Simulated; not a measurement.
Method: DFT PBE, scalar-relativistic, plane waves, PAW. All cells share a 420 eV cutoff and Γ-centred k meshes spaced at most about 0.3 Å⁻¹ (about 0.25 or finer for metals, 2π included). Spin is collinear in cells that carry moments; the others ran without spin or lost their moments.

Temperature and zero-point effects are left out.

Two relaxed structures of TaSBr:

A. (no moments)

Space group P4/mmm (No. 123). a = 3.492 Å, b = 3.492 Å, c = 5.221 Å, α = 90.00°, β = 90.00°, γ = 90.00°
| atom | site | symmetry | x | y | z |
| --- | --- | --- | --- | --- | --- |
| Ta | 1d | 4/mmm | 0.5000 | 0.5000 | 0.5000 |
| S | 1b | 4/mmm | 0.0000 | 0.0000 | 0.5000 |
| Br | 1c | 4/mmm | 0.5000 | 0.5000 | 0.0000 |

B. (parallel moments up to 0.2 μB)

Space group P4/mmm (No. 123). a = 3.408 Å, b = 3.408 Å, c = 6.224 Å, α = 90.00°, β = 90.00°, γ = 90.00°
```json
{"atom": "Ta", "site": "1b", "symmetry": "4/mmm", "x": "0.0000", "y": "0.0000", "z": "0.5000"}
{"atom": "S", "site": "1d", "symmetry": "4/mmm", "x": "0.5000", "y": "0.5000", "z": "0.5000"}
{"atom": "Br", "site": "1c", "symmetry": "4/mmm", "x": "0.5000", "y": "0.5000", "z": "0.0000"}
```

Question: Which arrangement of the elements on these sites is preferred, and by what margin?

Answer: A is lower, by 0.87 eV/atom. The two share one framework of sites and differ in which element sits where. A has space group P4/mmm (No. 123), 21.2 Å³/atom and no gap on its mesh; B has space group P4/mmm (No. 123), 24.1 Å³/atom and no gap. Counting Br or S atoms around Ta (for each partner element, those within 1.25 times its shortest distance or 1.15 times the sum of covalent radii, where it is the nearest in units of that sum or under 1.3), A has Ta 6 and B has Ta 4. Their magnetic states differ too. Both come from invented guesses.

Weakly bound directions are ill-defined at this level, which has no dispersion term (P4/mmm at 24.1 Å³/atom), and this can change margins and order among such cells. Spin–orbit coupling, which can matter for Ta, is left out. The magnetic state reached may not be the lowest. Cells relaxed within their symmetry can be saddle points.
